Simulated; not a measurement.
AlN:
Space group Fm-3m (No. 225); a = 4.0304 Å, b = 4.0304 Å, c = 4.0304 Å, α = 90.00°, β = 90.00°, γ = 90.00°

| atom | site | symmetry | x | y | z |
|---|---|---|---|---|---|
| Al | 4b | m-3m | 0.5000 | 0.5000 | 0.5000 |
| N | 4a | m-3m | 0.0000 | 0.0000 | 0.0000 |
(The calculation used a cell of 2 atoms; values per cell refer to that cell.)

This is the HSE06-relaxed structure.

### Question
All from HSE06 in a plane-wave PAW code, unless another level is named. Predict the band gap.

### Answer
6.14 eV (indirect).

### Question
Predict the smallest direct gap on the standard path.

### Answer
7.35 eV.

### Question
Next, the valence-band maximum?

### Answer
at Γ.

This is a known high-pressure phase of the composition, computed here at zero pressure and temperature. The cell was relaxed with HSE06 under the symmetry of its start; whether a distortion lowers the energy is not shown. The volume moved by -17 % from the start of the relaxation. The hybrid was solved on a coarse mesh, the path and, where they were found, the r²SCAN edge points; its band edges are the extreme levels among these.

Potentials: the later of the program's two PAW sets.
